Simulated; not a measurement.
Relaxed-ion elastic tensor of Pt (simple cubic, space group No. 221) in GPa (Voigt order), the unnamed program at the PBEsol level (PAW); density 18.71 g/cm³, 17.32 Å³ per atom.

```json
[
 {"": "1", "1": "509", "2": "71.9", "3": "71.9", "4": "0.0", "5": "0.0", "6": "0.0"},
 {"": "2", "1": "71.9", "2": "509", "3": "71.9", "4": "0.0", "5": "0.0", "6": "0.0"},
 {"": "3", "1": "71.9", "2": "71.9", "3": "509", "4": "0.0", "5": "0.0", "6": "0.0"},
 {"": "4", "1": "0.0", "2": "0.0", "3": "0.0", "4": "9.2", "5": "0.0", "6": "0.0"},
 {"": "5", "1": "0.0", "2": "0.0", "3": "0.0", "4": "0.0", "5": "9.2", "6": "0.0"},
 {"": "6", "1": "0.0", "2": "0.0", "3": "0.0", "4": "0.0", "5": "0.0", "6": "9.2"}
]
```

Question: Is the crystal mechanically stable?

Answer: Yes: the smallest eigenvalue of C is 9.2 GPa.

Question: Work out the Voigt and Reuss bounds. Is their mean of use?

Answer: K_V = 218, K_R = 218; G_V = 92.9, G_R = 14.9 GPa. The bounds lie so far apart that a Hill average or a Debye temperature from it would say little.

Space group Pm-3m (simple cubic). A made-up cell: these elements were put on the sites of a structure type; neither database checked (COD, Materials Project) lists it. It is not the phase usual at ambient conditions (space group No. 225). The cell was relaxed with PBEsol under the symmetry of its start; its stability against distortions is not shown here. The run is not spin-polarised. As this level gives no gap, shear constants depend on the k-mesh and smearing (Fermi–Dirac, 0.1 eV here). Spin–orbit coupling is left out wherever it is not named.

Potentials: the earlier of the program's two PAW sets. The files were generated under PBE; for other functionals the program regenerates the frozen cores, and for LDA and PBEsol the local potential too.
